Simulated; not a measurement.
In the unnamed program at the LDA level (PAW), C in the trigonal phase (R-3m; C on 6c, C on 6c) relaxes to a = 2.445 Å, c = 20.828 Å. C on 6c has 3 nearest neighbours from 1.41 Å (trigonal planar); C on 6c has 3 nearest neighbours from 1.41 Å (trigonal planar).

Electronic character: no gap, with almost no states at the Fermi level (zero-gap or semimetallic).

The workflow started from a Materials Project entry (that database holds measured and hypothetical structures alike); the Crystallography Open Database files this formula in space group No. 166, but the cells were not matched. It is not the phase usual at ambient conditions (space group No. 194, 227). Symmetry was held in the LDA relaxation; whether a distortion lowers the energy is not shown. A crystal of weakly bound layers computed without a dispersion correction: the cell and the soft elastic constants depend strongly on that.

Potentials: the later of the program's two PAW sets.
